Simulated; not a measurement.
## LaP2Pd2, first-principles data

LaP2Pd2:
```
CELL_PARAMETERS angstrom
     -2.10931     2.10931     5.00212
      2.10931    -2.10931     5.00212
      2.10931     2.10931    -5.00212
ATOMIC_POSITIONS crystal
  La 0.00000 0.00000 0.00000
  P  0.38629 0.38629 0.00000
  P  0.61371 0.61371 0.00000
  Pd 0.75000 0.25000 0.50000
  Pd 0.25000 0.75000 0.50000
```

Space group I4/mmm (No. 139); conventional cell a = b = 4.219 Å, c = 10.004 Å, α = β = γ = 90.00°.

Method: DFT-PBE with PAW potentials. Geometry: relaxed at this level of theory. Other levels are named where they apply.

### Cell and energy

```yaml
volume_per_atom: 17.80 Å³
density: 7.72 g/cm³
Formation energy from the elements (no fitted shifts): -1.02 eV/atom
```

### Electronic structure

```yaml
electronic_character: metallic (no gap)
Density of states at the Fermi level: 0.31 states/eV per atom (mean over ±0.08 eV)
```

### Mechanics

```yaml
Bulk modulus (Birch–Murnaghan fit): 123 GPa
Pressure derivative B′: 4.8
```

### Phonons

```yaml
highest_zone_centre_frequency: 371 cm⁻¹
zone_centre_stability: no imaginary mode at Γ
```

### Charges

```yaml
bader_charges: La +1.55, P -0.51, Pd -0.26 e
```

The first step of the workflow began from a Materials Project structure, measured or hypothetical; the Crystallography Open Database copy checked does not list it. Whether it is the stable phase at ambient conditions was not checked. The PBE relaxation kept the symmetry of its start. No spin polarisation was allowed. As this level gives no gap, phonon frequencies hold no LO–TO term and depend on the k-mesh and smearing (Fermi–Dirac, 0.1 eV here). The references are the lowest solids computed at this level, not always the standard phases. Spin–orbit coupling is left out wherever it is not named.

Potentials: the later of the program's two PAW sets.
